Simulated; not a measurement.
## Polymorphs of TaNbZn2

Computed with DFT PBE, scalar-relativistic, plane waves, PAW. Settings: cutoff 420 eV, Γ-centred meshes spaced at most about 0.3 Å⁻¹, and about 0.25 Å⁻¹ or finer for metals (2π included), Gaussian smearing. Spin is collinear in cells that carry moments; the others ran without spin or lost their moments.

Energies over the elements count from the elements' standard structures at the same level, with no fitted energy shifts.

All energies are static (0 K, no zero-point motion). The comparison covers the computed candidates alone. Spin–orbit coupling, which can matter for Ta, is left out. The magnetic state reached may not be the lowest.

Invented guesses were relaxed alike, and ends that match in structure, energy and magnetic state were merged. ΔE counts from the first row. Coordination counts all near atoms (those within 1.25 times the shortest distance at each site; a plus sign parts nearer from farther groups). The ends were matched against large subsets of the Crystallography Open Database and the Materials Project, so a missing match doesn't prove that a structure is unreported.

```json
{"#": "1", "reached from": "MnGaNi2 type (P4/mmm)", "type and space group": "P4/mmm (No. 123)", "atoms": "4", "Å³/atom": "16.1", "coordination": "Ta 12, Nb 12, Zn 12", "ΔE (meV/atom)": "0", "gap on mesh (eV)": "0.00", "moments": "none", "in databases": "no match"}
{"#": "2", "reached from": "random cell", "type and space group": "Fd-3m (No. 227)", "atoms": "8", "Å³/atom": "47.2", "coordination": "Ta 4, Nb 20+6, Zn 2", "ΔE (meV/atom)": "3148", "gap on mesh (eV)": "0.00", "moments": "opposed, unequal moments (Nb +4.0, Ta -1.1 μB)", "in databases": "no match"}
{"#": "3", "reached from": "KAlO2 type (Fd-3m)", "type and space group": "Fd-3m (No. 227)", "atoms": "8", "Å³/atom": "49.5", "coordination": "Ta 20+6, Nb 4, Zn 2", "ΔE (meV/atom)": "3365", "gap on mesh (eV)": "0.00", "moments": "opposed, unequal moments (Zn +0.1, Nb +1.8, Ta -3.5 μB)", "in databases": "no match"}
```

The lowest: Space group P4/mmm (No. 123), tetragonal, a = 4.018 Å, c = 3.994 Å. Ta is surrounded by 8 Zn at 2.83 Å and 4 Nb at 2.84 Å; around Nb lie 8 Zn at 2.83 Å and 4 Ta at 2.84 Å; around Zn lie 4 Nb at 2.83 Å, 4 Ta at 2.83 Å and 4 Zn at 2.84 Å. Its energy over the elements is −0.03 eV/atom. It lies below the elements, which doesn't yet make it stable against other compounds or structures. An observed structure of this formula, if there is one, may be missing.

Space group P4/mmm (No. 123). a = 4.018 Å, b = 4.018 Å, c = 3.994 Å, α = 90.00°, β = 90.00°, γ = 90.00°
| atom | site | symmetry | x | y | z |
| --- | --- | --- | --- | --- | --- |
| Ta | 1a | 4/mmm | 0.0000 | 0.0000 | 0.0000 |
| Nb | 1c | 4/mmm | 0.5000 | 0.5000 | 0.0000 |
| Zn | 2e | mmm. | 0.0000 | 0.5000 | 0.5000 |

The second: Space group Fd-3m (No. 227), cubic, a = 11.473 Å. Zn has 2 Ta at 2.48 Å, 6 Zn at 4.06 Å and 6 Nb at 4.76 Å; Nb is surrounded by 12 Zn at 4.76 Å, 4 Ta at 4.97 Å and 4 Nb at 4.97 Å (long contacts); Ta has 4 Zn at 2.48 Å, 4 Nb at 4.97 Å and 4 Ta at 4.97 Å. Counting all near atoms, the first has Ta 12, Nb 12, Zn 12 and the second has Ta 4, Nb 20+6, Zn 2. Shaken at random and relaxed again, row 1 came back. Cells without such a test can be saddle points. Some candidate types were left out of the draw beforehand, so a known form may be missing.
